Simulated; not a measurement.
TiPbO3 (tetragonal-perovskite type, space group P4mm)

```yaml
crystal:
  lattice:
    - [3.83905, 0.00000, 0.00000]
    - [0.00000, 3.83905, 0.00000]
    - [0.00000, 0.00000, 4.78148]
  atoms:
    - { symbol: Ti, position: [0.50000, 0.50000, 0.48107] }
    - { symbol: Pb, position: [0.00000, 0.00000, 0.04008] }
    - { symbol: O, position: [0.50000, 0.50000, 0.84497] }
    - { symbol: O, position: [0.50000, 0.00000, 0.36994] }
    - { symbol: O, position: [0.00000, 0.50000, 0.36994] }
```

Scan: atom 5 (O, nearest neighbour Ti at 1.992 Å; its periodic images, 3.8 Å or more away, move with it) is displaced along Cartesian x, direction (1.000, 0.000, 0.000) in Cartesian axes, by s. The other atoms stay.

Calculation: PBE (plane waves to 420 eV, PAW, scalar-relativistic). k mesh 7×7×6 (Γ-centred), Fermi-Dirac smearing 0.05 eV. The energy includes the smearing's −TS. Left out: 4 of 11 points, with atoms too close for the PAW data. Spin-orbit coupling is left out, though Pb is heavy. TiPbO3 is run without spin polarisation. TiPbO3 was relaxed with its symmetry unable to fall. The zero of ΔE is the undisplaced structure.

The scan covers s from -0.240 to 0.240 Å in 7 points.

Problem. Is the energy the same for equal positive and negative displacements?

Solution. Even: the same for both signs. With its periodic images moving along, the atom's site symmetry in this cell is mm2.

Problem. What force acts on the atom along the line at s = -0.240 Å?

Solution. 3.38 eV/Å.

Problem. What is the force constant k = d²E/ds² of this move at s = 0?

Solution. 10.8 eV/Å².

(A displaced cell: forces are minus the slopes of the energy, force constants its curvatures, and phonons follow from these.)
